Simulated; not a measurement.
**Y in Fd-3m**

Space group Fd-3m, origin choice 1 (No. 227); a = 7.042 Å, b = 7.042 Å, c = 7.042 Å, α = 90.00°, β = 90.00°, γ = 90.00°

| atom | site | symmetry | x | y | z |
|---|---|---|---|---|---|
| Y | 8a | -43m | 0.0000 | 0.0000 | 0.0000 |

Question: Do the factor-group analysis of the Γ-point phonons.

Answer: Point group m-3m, 2 atoms in the primitive cell, 6 modes. Γ = T2g + T1u. Acoustic: T1u. IR active: none. Raman active: T2g. Silent: none. (Labels as in phonopy's character tables, standard setting.)

Cell and atoms are relaxed ones (PBE, not spin-polarised, no dispersion term). The cell is a decorated prototype, which may or may not be a known phase. By spglib and pymatgen, symprec 0.01 Å.
